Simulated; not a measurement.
Input for the program (plane-wave DFT, PAW):

```yaml
crystal:
  lattice:
    - [5.0094749564, -0.2651292072, -0.0921070663]
    - [-2.7343461069, 4.2057928604, -0.0920871212]
    - [-0.1825920791, -0.3162131025, 10.5159845365]
  atoms:
    - { symbol: Cs, position: [-0.0068435128, -0.0068435128, 0.2125781278] }
    - { symbol: Cs, position: [-0.000470675, -0.000470675, 0.7942646926] }
    - { symbol: As, position: [0.3381023121, 0.6680137489, 0.4976644472] }
    - { symbol: As, position: [0.6680137489, 0.3381023121, 0.4976644472] }
    - { symbol: O, position: [-0.0010558996, 0.3993285065, 0.6075492295] }
    - { symbol: O, position: [0.3993285065, -0.0010558996, 0.6075492295] }
    - { symbol: O, position: [0.398018498, 0.398018498, 0.3913013442] }
    - { symbol: O, position: [0.6017804768, 0.6017804768, 0.6070079757] }
    - { symbol: O, position: [0.6059403438, -0.0028137986, 0.3922102531] }
    - { symbol: O, position: [-0.0028137986, 0.6059403438, 0.3922102531] }
basis:
  ecutwfc: 500
kpoints:
  mp_grid: { grid: [6, 6, 4] }
hamiltonian:
  xc: r2scan
scf:
  occupations: { method: gaussian, width: 0.02 }
output:
  forces: true
  stress: true
  eigenvalues: true
```

Launched with
```bash
dft run input.yaml --threads 2 --pin off --max-ram 3584MiB --backend cpu --events-out ev --progress --plain --runs-dir out
```

All numbers below come from DFT r2SCAN, scalar-relativistic, plane waves, PAW.

Part of what the program printed, abridged (iterations and final results):

```
SCF iter   1: F=—  HF=-24510.572571 eV  |F-HF|=—  |Δ(HF+E_count)|=         —  Δρ=6.80e-3  dr2=1.06e-1  dr2_τ=4.45e-1  ethr=1.77e-3  ⟨swp⟩=8.3  Hψ=18030  notcnv=0  defer=30
SCF iter   2: F=—  HF=-24510.766010 eV  |F-HF|=—  |Δ(HF+E_count)|=   1.93e-1  Δρ=3.78e-3  dr2=2.08e-2  dr2_τ=2.19e-3  ethr=1.26e-4  ⟨swp⟩=3.6  Hψ=8116  notcnv=0  defer=213
SCF iter   3: F=—  HF=-24510.765424 eV  |F-HF|=—  |Δ(HF+E_count)|=   5.86e-4  Δρ=1.35e-3  dr2=3.69e-3  dr2_τ=4.45e-4  ethr=2.47e-5  ⟨swp⟩=3.0  Hψ=6450  notcnv=0  defer=137
automatic band count: iteration 3 solves 51 bands in place of 52: the levels show a gap, and the empty bands left out lie too high to hold charge; the band table lists the bands solved (type scf.n_extra_bands for more)
SCF iter   4: F=—  HF=-24510.765178 eV  |F-HF|=—  |Δ(HF+E_count)|=   2.46e-4  Δρ=6.11e-4  dr2=8.14e-4  dr2_τ=1.17e-4  ethr=4.39e-6  ⟨swp⟩=3.0  Hψ=6569  notcnv=0  defer=137
SCF iter   5: F=—  HF=-24510.765099 eV  |F-HF|=—  |Δ(HF+E_count)|=   7.82e-5  Δρ=1.50e-4  dr2=6.40e-5  dr2_τ=3.56e-6  ethr=9.69e-7  ⟨swp⟩=2.0  Hψ=5759  notcnv=0  defer=137
SCF iter   6: F=—  HF=-24510.765128 eV  |F-HF|=—  |Δ(HF+E_count)|=   2.91e-5  Δρ=6.23e-5  dr2=9.27e-6  dr2_τ=7.51e-7  ethr=7.61e-8  ⟨swp⟩=2.0  Hψ=6201  notcnv=0  defer=137
SCF iter   7: F=—  HF=-24510.765132 eV  |F-HF|=—  |Δ(HF+E_count)|=   3.14e-6  Δρ=2.54e-5  dr2=1.64e-6  dr2_τ=1.36e-7  ethr=1.10e-8  ⟨swp⟩=2.0  Hψ=6931  notcnv=0  defer=137
SCF iter   8: F=—  HF=-24510.765133 eV  |F-HF|=—  |Δ(HF+E_count)|=   1.15e-6  Δρ=9.73e-6  dr2=2.33e-7  dr2_τ=2.08e-8  ethr=1.95e-9  ⟨swp⟩=2.2  Hψ=6114  notcnv=0  defer=137
SCF iter   9: F=-24510.765133 eV  HF=-24510.765133 eV  |F-HF|=2.31e-8  |Δ(HF+E_count)|=   2.07e-7  Δρ=5.18e-6  dr2=5.65e-8  dr2_τ=6.70e-9  ethr=1.19e-10  ⟨swp⟩=11.8  Hψ=17256  notcnv=0
SCF 1 converged in 9 iterations: F = -24510.765133 eV  dr2 = 5.65e-8
SCF converged after 9 iterations
Free energy (F): -24510.765133 eV
Harris-Foulkes:  -24510.765133 eV  (|F-HF|=2.31e-8)
Internal energy: -24510.765133 eV  (E = F + TS)
E sigma→0 (E₀):  -24510.765133 eV
Fermi energy:    5.652087 eV
--- Per-component energies (eV) ---
  E_band       = -870.946633
  E_kinetic    = 1555.657271
  E_local      = -19593.148757  (includes V_loc(G=0)·N_el)
  E_nonlocal   = -981.332377
  E_hartree    = 9506.033546
  E_xc         = -913.439022
  E_vxc        = -1081.068632  (∫ρ·V_xc dr)
  E_paw        = -14857.869445  (= ΣΔE_a)
  E_vpaw       = 152.141725  (= ΣTr[D̂ρ^β])
  E_aug_tail   = 0.006149  (compensation charges beyond the density's cutoff)
  E_vtau       = 64.733774  (kinetic-family band-sum trace: ∫τ·v_τ [+ j·A + Jᵃ·Aᵃ] dr)
  E_ewald      = 776.334205
  E_core_change = -3.006703  (= ΣΔE_core)
  E_smearing   =  0.000000  (= −TS)
--- Forces (eV/Å), atoms counted from 1 ---
  atom   1  Cs    -0.27607328    -0.47816347    -0.23003135
  atom   2  Cs     0.23604751     0.40884315    -0.40421789
  atom   3  As     0.65159842    -0.67108853     1.12568989
  atom   4  As    -0.90711112     0.22852240     1.12566934
  atom   5  O      0.16209611     0.30691872    -2.08235852
  atom   6  O      0.18474568     0.29374660    -2.08241305
  atom   7  O     -0.15178111    -0.26278364     1.06833907
  atom   8  O      0.17240412     0.29852410    -1.45177405
  atom   9  O     -0.43871626     0.17033278     1.46550954
  atom  10  O      0.36680654    -0.29482382     1.46546000
--- Stress (GPa, compression-positive) ---
        0.172918       5.527299       1.598662
        5.527299       6.554497       2.768664
        1.598662       2.768665      -8.665133
  P = ⅓ Tr σ = -0.6459 GPa (-6.459 kbar)
--- Band table (eV; the first three rows and the last of 76) ---
  k-point 0: bands = ["-32.2279", "-32.2113", "-32.2061", "-32.1903", "-32.1573", "-32.1452", "-32.1179", "-32.1157", "-32.1106", "-32.0862", "-17.2455", "-16.7295", "-16.4749", "-14.3316", "-14.1085", "-13.7675", "-12.6651", "-12.6532", "-6.8108", "-4.1059", "-3.2538", "-3.2282", "-3.1681", "-3.1010", "-3.0303", "-2.1526", "-2.1075", "-0.5822", "-0.3045", "-0.2658", "-0.0256", "2.4110", "2.5674", "2.6813", "3.0254", "3.1207", "3.4274", "3.5497", "3.6915", "4.0257", "4.1576", "4.6520", "6.5876", "8.8699", "9.0395", "9.1057", "10.0709", "10.6068", "10.9784", "11.5458", "11.5658"]
  k-point 1: bands = ["-32.2279", "-32.2113", "-32.2061", "-32.1903", "-32.1573", "-32.1452", "-32.1179", "-32.1157", "-32.1106", "-32.0862", "-17.2433", "-16.7397", "-16.4663", "-14.3326", "-14.1083", "-13.7675", "-12.6653", "-12.6532", "-6.8108", "-4.0429", "-3.2712", "-3.2482", "-3.1889", "-3.1492", "-3.0739", "-2.1526", "-2.0066", "-0.5858", "-0.3043", "-0.2647", "-0.0244", "2.4089", "2.5429", "2.6815", "3.0331", "3.1243", "3.4274", "3.5498", "3.6724", "4.0254", "4.1585", "4.6524", "6.7210", "8.3820", "9.1070", "9.4468", "10.0403", "10.5723", "11.0694", "11.4731", "11.6433"]
  k-point 2: bands = ["-32.2279", "-32.2113", "-32.2061", "-32.1903", "-32.1573", "-32.1452", "-32.1179", "-32.1157", "-32.1106", "-32.0862", "-17.2412", "-16.7493", "-16.4581", "-14.3335", "-14.1082", "-13.7675", "-12.6654", "-12.6532", "-6.8108", "-3.9595", "-3.3552", "-3.2842", "-3.2480", "-3.1344", "-3.0623", "-2.1526", "-1.9230", "-0.5893", "-0.3041", "-0.2633", "-0.0230", "2.4058", "2.5193", "2.6817", "3.0405", "3.1279", "3.4275", "3.5496", "3.6546", "4.0251", "4.1593", "4.6527", "6.8891", "8.0718", "9.1083", "9.6526", "9.9994", "10.5473", "11.1534", "11.5204", "11.5416"]
  k-point 75: bands = ["-32.2418", "-32.2246", "-32.1857", "-32.1757", "-32.1703", "-32.1415", "-32.1318", "-32.1052", "-32.0983", "-32.0933", "-16.7308", "-16.6756", "-16.5049", "-15.1106", "-14.0289", "-13.7959", "-13.1263", "-12.6102", "-5.1141", "-4.0722", "-3.4410", "-3.3971", "-3.1470", "-3.0941", "-3.0532", "-3.0388", "-1.4861", "-0.5098", "-0.2612", "-0.0140", "0.3868", "1.5535", "2.0622", "2.5987", "2.6257", "2.8205", "3.1906", "3.4819", "3.5776", "3.7475", "4.0606", "4.7150", "7.9115", "8.5592", "9.4238", "9.8162", "9.9188", "10.1802", "11.1431", "11.9147", "12.8097"]
```

Self-consistency was reached.

Time: 53 s on 2 threads of Intel(R) Xeon(R) Platinum 8488C (Sapphire Rapids) (shared host), peak memory 1.4 GiB.